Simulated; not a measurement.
# Energy landscape of CoCl2

7 relaxations of CoCl2 ended in 4 distinct cells, two of which hold the same layer at different spacings. These are PBEsol (plane waves to 420 eV, PAW, scalar-relativistic) values and carry that method's errors.

| # | space group | Pearson | type | E − E(lowest) (eV/atom) | V (Å³/atom) | coordination | runs ending here | spin order |
|---|---|---|---|---|---|---|---|---|
| 1 | P-3m1 | hP3 | CdI2 type | 0.00 | 20.90 | Co 6 (octahedral), Cl 3 (trigonal pyramidal) | 2 | ferromagnetic |
| 2 | P-3m1 | hP3 | single CdI2-type layer, repeated every 16.44 Å with vacuum between | 0.00 | 55.54 | Co 6 (octahedral), Cl 3 (trigonal pyramidal) | 2 | ferromagnetic |
| 3 | Pmm2 | oP3 | – | 0.16 | 18.09 | – | 2 | antiferromagnetic in a cell of 6 atoms |
| 4 | P6₃/mmc | hP6 | – | 0.61 | 19.06 | – | 1 | ferromagnetic |

Coordination numbers (neighbours up to the widest gap in distance over summed covalent radii, below 1.35; n+m marks a second, longer set; metal–metal contacts left out). All are gapless at this level. P-3m1, hP3, CdI2 type, ferromagnetic is the lowest of the structures calculated here, with a volume of 20.90 Å³/atom. Entry 2 is the same layer pulled apart, not a second bulk phase. It comes out almost level because PBEsol without a dispersion term hardly binds the layers.

```cif
data_Cl2Co
_chemical_formula_sum 'Co1 Cl2'
_space_group_name_H-M_alt 'P-3m1'
_space_group_IT_number 164
_space_group_name_Hall '-P 3 2"'
_cell_length_a 3.41990
_cell_length_b 3.41990
_cell_length_c 6.18915
_cell_angle_alpha 90.000
_cell_angle_beta 90.000
_cell_angle_gamma 120.000
loop_
_atom_site_label
_atom_site_type_symbol
_atom_site_symmetry_multiplicity
_atom_site_Wyckoff_symbol
_atom_site_fract_x
_atom_site_fract_y
_atom_site_fract_z
_atom_site_occupancy
Co1 Co 1 a 0.00000 0.00000 0.00000 1
Cl1 Cl 2 d 0.33333 0.66667 0.21585 1
```

4 runs with a doubtful electronic state, a coarser numerical grid, an end not at rest or a source that can't be used are left out. 5 generated cells of layers, chains or molecules, poorly bound without dispersion, are left out. Each run could gain symmetry but not lose that of its start, so entries can be saddle points. From databases, or of a type measured for this composition: P-3m1, hP3, CdI2 type, ferromagnetic; P-3m1, hP3, CdI2 type, ferromagnetic; the others are generated cells (placed on structure types, drawn at random, substituted or restacked) that were not matched to a known phase here. Each structure is listed in the lowest spin state found for it. The real structure of this composition may not be among these. Energies are at zero temperature and pressure, without zero-point motion. Spin states reached: ferromagnetic, antiferromagnetic; spin orders were not searched systematically. No Hubbard U is applied. A magnetic insulating state can be missed without it. Without a van der Waals term the distances between weakly bound units are poorly fixed.
